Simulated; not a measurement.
With plane-wave PAW LDA, Li in the fcc (Cu type) structure (Fm-3m) relaxes to a = 4.234 Å. Li has 12 nearest neighbours from 2.99 Å (cuboctahedral).

Electronic character: metallic (no gap).

The workflow started from a Materials Project entry (that database holds measured and hypothetical structures alike); the Crystallography Open Database files this formula in space group No. 225, but the cells were not matched. It is not the phase usual at ambient conditions (space group No. 229). Symmetry was held in the LDA relaxation; its stability against distortions is not shown here.

Potentials: the later of the program's two PAW sets.
